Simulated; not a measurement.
## Data sheet: NaYS2 (DFT)

NaYS$_{2}$:
```xyz
4
Lattice="1.9679 1.1362 6.5852 -1.9679 1.1362 6.5852 0.0000 -2.2723 6.5852" Properties=species:S:1:pos:R:3 pbc="T T T"
Na     0.0000     0.0000     0.0000
Y      0.0000     0.0000     9.8779
S      0.0000     0.0000     4.7925
S      0.0000     0.0000    14.9632
```

Space group R-3m (No. 166); conventional cell a = b = 3.936 Å, c = 19.756 Å, α = β = 90.00°, γ = 120.00°.

Method: PBEsol in a plane-wave PAW code. The cell and atoms are relaxed at this level. Other levels are named where they apply.

### Cell and energy

```
Item                                                          Result
-----------------------------------------------------  -------------
Volume per atom                                             22.09 Å³
Density                                                   3.31 g/cm³
Formation energy from the elements (no fitted shifts)  -1.90 eV/atom
```

### Electronic structure

```
Quantity                                                                         Result
------------------------------------------------  -------------------------------------
Band gap                                                             2.14 eV (indirect)
Valence-band maximum                                                               at Γ
Conduction-band minimum                                     at F (3 equivalent valleys)
Smallest direct gap on the standard path                                        2.97 eV
Electron effective mass                           0.32, 0.47, 1.9 mₑ (principal values)
Electron effective mass with spin–orbit coupling  0.33, 0.47, 1.9 mₑ (principal values)
Hole effective mass, band 1 of 2 at the edge             0.92 along x, 3.1 along z (mₑ)
Hole effective mass, band 2 of 2 at the edge             0.24 along x, 3.1 along z (mₑ)
Hole effective mass with spin–orbit coupling      0.38, 0.38, 3.1 mₑ (principal values)
HSE06 gap on the PBEsol cell                                                    3.22 eV
Gap with spin–orbit coupling                                                    2.11 eV
```

### Mechanics

```
Property                                                                                                     Value
--------------------------------------------  --------------------------------------------------------------------
Bulk modulus (Birch–Murnaghan fit)                                                                        47.3 GPa
Pressure derivative B′                                                                                         4.6
Elastic constants (relaxed ions, GPa)         C11 = 111, C12 = 29.1, C13 = 25.1, C14 = 5.4, C33 = 68.6, C44 = 26.5
Mechanical stability                                                        stable (all eigenvalues of C positive)
Hill bulk and shear moduli                                                                       48.6 and 31.7 GPa
Young's modulus                                                                                           78.2 GPa
Poisson's ratio                                                                                               0.23
Debye temperature from the elastic constants                                                                 364 K
```

### Dielectric response

```
Item                                                            Result
----------------------------------------  ----------------------------
Electronic dielectric constant ε∞ (DFPT)     5.85 (xx = yy), 4.44 (zz)
Born charges (a third of the trace)       Na +1.25, Y +3.47, S -2.36 e
```

### Charges

```
Property                              Value
-------------  ----------------------------
Bader charges  Na +0.85, Y +1.91, S -1.38 e
```

The workflow started from a Materials Project entry (that database holds measured and hypothetical structures alike); the Crystallography Open Database files this formula in space group No. 166, but the cells were not matched. Whether it is the stable phase at ambient conditions was not checked. Symmetry was held in the PBEsol relaxation; whether a distortion lowers the energy is not shown. No spin polarisation was allowed. The references are the lowest solids computed at this level, not always the standard phases. Spin–orbit coupling is left out wherever it is not named.

Potentials: the later of the program's two PAW sets.
